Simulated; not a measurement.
The relaxed structure here is a generated cell of Ta2N: the first start was made by placing the elements on the sites of a structure type, and the end was not matched to a known phase here, so it may be hypothetical.

A relaxed structure of Ta₂N. Space group Cmcm (No. 63). All values below come from r2SCAN (plane waves to 500 eV, PAW, scalar-relativistic).

```xyz
6
Lattice="2.1321 -6.9512 0.0000 2.1321 6.9512 0.0000 0.0000 0.0000 3.0638" Properties=species:S:1:pos:R:3 pbc="T T T"
Ta     2.1321    -5.7894     0.7659
Ta     2.1321     5.7894     2.2978
Ta     2.1321     3.3778     0.7659
Ta     2.1321    -3.3778     2.2978
N      2.1321    -1.8981     0.7659
N      2.1321     1.8981     2.2978
```

```json
{
  "volume_per_atom": "15.14 Å³",
  "band_gap": "zero (metallic)",
  "Density of states at the Fermi level": "about 0.55 states/eV/atom (0.05 eV Fermi–Dirac broadening, 12×12×15 k-mesh)",
  "shortest_distances": "N–Ta 2.13 Å; Ta–Ta 2.63 Å; N–N 3.06 Å",
  "k-mesh": "12×12×15"
}
```

Band energies at high-symmetry points (eV from the Fermi level; labels of this space group; no spin-orbit coupling), from −5 eV up to 2.1 eV:

```tsv
point	energies
Γ	-4.48 -4.34 -3.54 -3.26 -2.24 -2.23 -2.11 -0.90 0.07 0.18 1.28 1.78 2.07 2.11
Y	-4.45 -4.41 -4.22 -3.25 -3.25 -2.34 -2.25 -1.75 -0.77 -0.75 0.26 0.43 1.44
C0	-4.08 -3.87 -2.89 -2.78 -2.42 -1.31 -0.56 -0.35 -0.06 0.21 0.48 0.93 1.22 1.32
Σ0	-4.08 -3.87 -2.89 -2.78 -2.42 -1.31 -0.56 -0.35 -0.06 0.21 0.48 0.93 1.22 1.32
Z	-4.32 -4.32 -3.37 -3.37 -1.69 -1.69 -1.25 -1.25 -0.15 -0.15 1.09 1.09
A0	-5.00 -5.00 -4.62 -4.62 -3.25 -3.25 -2.78 -2.78 -1.17 -1.17 0.49 0.49 1.35 1.35
E0	-5.00 -5.00 -4.62 -4.62 -3.25 -3.25 -2.78 -2.78 -1.17 -1.17 0.49 0.49 1.35 1.35
T	-4.02 -4.02 -3.37 -3.37 -1.90 -1.90 -1.48 -1.48 0.59 0.59 0.94 0.94
```

No spin polarisation in the result.

The run could not lose the symmetry of its start, so the end can be a saddle point.
